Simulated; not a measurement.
## KCrO3, relaxation

Run with:

```bash
dft run input.yaml --threads 2 --pin off --max-ram 4096MiB --backend cpu --events-out ev --progress --plain --runs-dir out
```

Input:

```yaml
crystal:
  lattice:
    - [3.71323528, 0.0, 0.0]
    - [0.0, 3.71323528, 0.0]
    - [0.0, 0.0, 3.71323528]
  atoms:
    - { symbol: Cr, position: [0.0, 0.0, 0.0], spin: 1.0 }
    - { symbol: O, position: [0.5, 0.0, 0.0] }
    - { symbol: O, position: [0.0, 0.5, 0.0] }
    - { symbol: O, position: [0.0, 0.0, 0.5] }
    - { symbol: K, position: [0.5, 0.5, 0.5] }
kpoints:
  mp_grid: { grid: [6, 6, 6], shift: [0, 0, 0] }
magnetization:
  spin_polarized: true
scf:
  occupations: { method: fermi_dirac, width: 0.0973 }
  lower_state_search: "off"
hamiltonian:
  pseudopotentials: { kind: paw }
  xc: pbe
basis:
  ecutwfc: 420
  fft_grid_basis: typed
relax:
  max_steps: 80
  cell: { p_target: 0.0 }
  f_tol: 0.03
output:
  forces: true
  stress: true
  eigenvalues: true
  bader: true
  populations: true
  elf: true
  write_potential: true
  volumetric_format: npy
  dos:
    e_range: [-12, 8]
    de: 0.05
    projected: { site_lists: { Cr: [Cr], K: [K], O: [O] } }
  write_density: true
checkpoint:
  read: saved_state
```

Origin of the cell: a known structure type with other elements, at an estimated volume, so it need not be a known compound.

The saved state is a converged single point of the same cell. Its moments changed on the way.

Excerpt of the output:

```
Pseudopotentials: kind: paw
Pseudopotential: Cr, paw, valence charge 14, recommended cutoff 420 eV (normal), Cr.paw
Pseudopotential: O, paw, valence charge 6, recommended cutoff 420 eV (normal), O.paw
Pseudopotential: K, paw, valence charge 9, recommended cutoff 420 eV (normal), K.paw
Functional definition: PBE
  exchange = pbe_x(kappa = kappa, mu = beta*pi^2/3)
  correlation = pbe_c(beta = beta)
Crystal: 5 atoms, lattice volume = 51.199 Å³
Basis set: ecut = 420 eV, 1021 PW (Γ), exchange–correlation on 50×50×50 points (8 copies of the dense FFT grid, shifted against one another)
Bands: 26, of which v1, the nominal top of the filled ones, is band 21 counted from 1 (20 counted from 0)
Symmetry: 48 space group operations
[… 11 lines left out …]
Starting moments: Σ|m| = 1 μB on 1 of 5 sites; this step starts from the density that it was given
Functional: x = pbe(κ = 0.804, μ = 0.219515), c = pbe(β = 0.066725)
SCF iter   1: F=—  HF=-6618.588649 eV  Δρ=8.00e-3  dr2=5.33e-3  dr2_m=1.97e-2  M=0.490 μB ∫|m|=0.552 μB
SCF iter   2: F=—  HF=-6618.604724 eV  Δρ=6.58e-3  dr2=1.17e-3  dr2_m=1.46e-2  M=0.470 μB ∫|m|=0.530 μB
SCF iter   3: F=—  HF=-6618.613482 eV  Δρ=5.27e-3  dr2=6.35e-4  dr2_m=1.11e-2  M=0.452 μB ∫|m|=0.509 μB
SCF iter   4: F=—  HF=-6618.621625 eV  Δρ=4.31e-3  dr2=1.33e-5  dr2_m=8.57e-3  M=0.436 μB ∫|m|=0.490 μB
SCF iter   5: F=—  HF=-6618.623313 eV  Δρ=3.85e-3  dr2=1.45e-5  dr2_m=6.86e-3  M=0.421 μB ∫|m|=0.472 μB
SCF iter   6: F=—  HF=-6618.624554 eV  Δρ=3.47e-3  dr2=1.51e-6  dr2_m=5.60e-3  M=0.407 μB ∫|m|=0.455 μB
[… 13 lines left out …]
SCF iter  20: F=—  HF=-6618.632180 eV  Δρ=9.59e-5  dr2=5.36e-6  dr2_m=2.50e-6  M=0.011 μB ∫|m|=0.011 μB
SCF iter  21: F=—  HF=-6618.632183 eV  Δρ=3.99e-5  dr2=4.01e-7  dr2_m=3.06e-7  M=-0.005 μB ∫|m|=0.005 μB
SCF iter  22: F=-6618.632183 eV  HF=-6618.632183 eV  Δρ=9.19e-6  dr2=1.87e-8  dr2_m=2.55e-8  M=-0.002 μB ∫|m|=0.002 μB
SCF iter  23: F=-6618.632183 eV  HF=-6618.632183 eV  Δρ=2.31e-6  dr2=3.01e-9  dr2_m=1.23e-9  M=0.000 μB ∫|m|=0.000 μB
SCF iter  24: F=-6618.632183 eV  HF=-6618.632183 eV  Δρ=5.71e-7  dr2=2.85e-10  dr2_m=9.52e-11  M=0.000 μB ∫|m|=0.000 μB
SCF iter  25: F=-6618.632183 eV  HF=-6618.632183 eV  Δρ=3.42e-7  dr2=1.25e-10  dr2_m=1.27e-11  M=0.000 μB ∫|m|=0.000 μB
relax step   1: F+E_penalty+E_count = -6618.632183 eV  Δ(F+E_penalty+E_count) = +0.000e0 eV  max|allowed force component| = 0.0 eV/Å  Δτ_max = 0.0000 Å  P = +9.784 GPa  Ω = 51.199 Å³  (25 SCF […]
relax step   2: F+E_penalty+E_count = -6618.689512 eV  Δ(F+E_penalty+E_count) = -5.733e-2 eV  max|allowed force component| = 0.0 eV/Å  Δτ_max = 0.0000 Å  P = +3.270 GPa  Ω = 52.798 Å³  energy […]
relax step   3: F+E_penalty+E_count = -6618.694960 eV  Δ(F+E_penalty+E_count) = -5.448e-3 eV  max|allowed force component| = 0.0 eV/Å  Δτ_max = 0.0000 Å  P = +0.218 GPa  Ω = 53.640 Å³  energy […]
relax step   4: F+E_penalty+E_count = -6618.694737 eV  Δ(F+E_penalty+E_count) = +2.225e-4 eV  max|allowed force component| = 0.0 eV/Å  Δτ_max = 0.0000 Å  P = +0.001 GPa  Ω = 53.702 Å³  energy […]
relax step   5: F+E_penalty+E_count = -6618.708958 eV  Δ(F+E_penalty+E_count) = -1.422e-2 eV  max|allowed force component| = 0.0 eV/Å  Δτ_max = 0.0000 Å  P = +0.474 GPa  Ω = 53.702 Å³  stress off target by 4.74e-1 GPa […]
relax step   6: F+E_penalty+E_count = -6618.708577 eV  Δ(F+E_penalty+E_count) = +3.816e-4 eV  max|allowed force component| = 0.0 eV/Å  Δτ_max = 0.0000 Å  P = +0.025 GPa  Ω = 53.838 Å³  energy […]
relax step   7: F+E_penalty+E_count = -6618.709119 eV  Δ(F+E_penalty+E_count) = -5.427e-4 eV  max|allowed force component| = 0.0 eV/Å  Δτ_max = 0.0000 Å  P = +0.033 GPa  Ω = 53.838 Å³  stress off target by 3.27e-2 GPa […]
the starting moments were not kept: the SCF closed with an absolute magnetisation of 1.6e-4 μB, where they sum to 1 μB in size (1 site). That is at most 0.1 of that sum.
SCF 7 converged in 11 iterations: F = -6618.709119 eV  dr2 = 6.65e-12
basis re-selected at this cell: Δ(F+E_penalty+E_count) = -5.427e-4 eV, ΔP = +0.008 GPa vs the last step (what re-selecting the basis moved, of the pressure what is left beyond the Pulay corre […]
SCF converged after 11 iterations
Magnetization: -0.0002 μB (20.4999 up, 20.5001 down)
Absolute magnetization: 0.0002 μB (∫|ρ↑−ρ↓|, with the PAW one-centre terms)
Spin contamination: 0.0000 ħ² per cell (⟨S²⟩ above its minimum at these occupations)
Per-site moments (μB) at R_I (Å): [(-0.000132, 0.778798), (8.479e-7, 0.778798), (8.479e-7, 0.778798), (8.479e-7, 0.778798), (3.345e-7, 1.101386)]
Free energy (F): -6618.709119 eV
Harris-Foulkes:  -6618.709119 eV  (|F-HF|=4.55e-12)
Internal energy: -6618.640954 eV  (E = F + TS)
E sigma→0 (E₀):  -6618.675037 eV
Entropy (-TS):   -0.068165 eV (-13.633 meV/atom)
Fermi energy:    9.290266 eV
--- Per-component energies (eV) ---
  E_band       = -321.188766
  E_kinetic    = 1119.073977
  E_local      = -3053.230777  (includes V_loc(G=0)·N_el)
  E_nonlocal   = 229.832741
  E_hartree    = 1187.145402
  E_xc         = -496.430731
  E_vxc        = -625.952615  (∫ρ·V_xc dr)
  E_paw        = -2444.889831  (= ΣΔE_a)
  E_vpaw       = -365.210768  (= ΣTr[D̂ρ^β])
  E_aug_tail   = 0.007738  (compensation charges beyond the density's cutoff)
  E_ewald      = -3160.149473
  E_smearing   = -0.068165  (= −TS)
  Σ components = -6618.709119   (vs F -6618.709119, Δ=0.00e0)
--- Forces (eV/Å), atoms counted from 1 ---
  atom   1  Cr    -0.000000    -0.000000    -0.000000
  atom   2  O      0.000000     0.000000    -0.000000
  atom   3  O      0.000000     0.000000    -0.000000
  atom   4  O      0.000000     0.000000    -0.000000
  atom   5  K      0.000000     0.000000     0.000000
  max |Σ_I F_I| component: 0.0 eV/Å
--- Stress (GPa, compression-positive) ---
        0.032736      -0.000000       0.000000
       -0.000000       0.032736      -0.000000
        0.000000      -0.000000       0.032736
  P = ⅓ Tr σ = 0.0327 GPa (0.327 kbar)
--- Relaxed structure (5 steps of the walk, 5 accepted, 2 SCFs on fresh bases) ---
  F+E_penalty+E_count = -6618.709119 eV   max|allowed force component| = 0.0 eV/Å   (the final SCF, on the basis selected at the relaxed cell)
  cell:  # Å, volume = 53.8384 Å³
    - [3.775989, 0.0, 0.0]
    - [0.0, 3.775989, 0.0]
    - [0.0, 0.0, 3.775989]
  atoms:
    - { symbol: Cr, position: [0.0, 0.0, 0.0] }
    - { symbol: O, position: [0.500000, 0.0, 0.0] }
    - { symbol: O, position: [0.0, 0.500000, 0.0] }
    - { symbol: O, position: [0.0, 0.0, 0.500000] }
    - { symbol: K, position: [0.500000, 0.500000, 0.500000] }
--- Löwdin populations: 5 sites ---
  site symbol       q [e]    m [muB]
     0     Cr     12.8418    -0.0002
     1      O      6.6043     0.0000
     2      O      6.6043     0.0000
     3      O      6.6043     0.0000
     4      K      8.1641    -0.0000
  spilling = 0.004417 (of n_electrons = 41.000000)
--- Bader charges: 5 sites ---
  site symbol  charge [e]  shift [e]    m [muB]
     0     Cr      2.0354     0.0047    -0.0002
     1      O     -0.9526     0.0016     0.0000
     2      O     -0.9526     0.0016     0.0000
     3      O     -0.9526     0.0016     0.0000
     4      K      0.8223     0.0000     0.0000
  estimated error of the sums over rays = 4.3e-4 e
```

The starting structure.

Space group Pm-3m (No. 221); the run's cell has a = 3.713 Å, b = 3.713 Å, c = 3.713 Å, α = 90.00°, β = 90.00°, γ = 90.00°. Shortest distances: Cr–O 1.86 Å, O–O 2.63 Å, K–O 2.63 Å, Cr–K 3.22 Å.

After:

Space group Pm-3m (No. 221); the run's cell has a = 3.776 Å, b = 3.776 Å, c = 3.776 Å, α = 90.00°, β = 90.00°, γ = 90.00°. Shortest distances: Cr–O 1.89 Å, K–O 2.67 Å, O–O 2.67 Å, Cr–K 3.27 Å.

| Item | Value |
| --- | --- |
| Free energy lowered by | 15.4 meV/atom |
| Volume change | 5.16 % |
| Final pressure | 0.03 GPa |
| Relaxation steps listed | 7 |
| Formation energy (elements under the same functional, gases as molecules, uncorrected) | -1.647 eV/atom |

Caveats: a starting moment was lost; no moments, though an odd count or open d shells may carry them; the relaxation held the start's symmetry, so the end may be a saddle point.

Time: 36 s on 2 threads of Arm Neoverse V2, with other jobs on the host, peak memory 0.36 GiB, from a saved density.
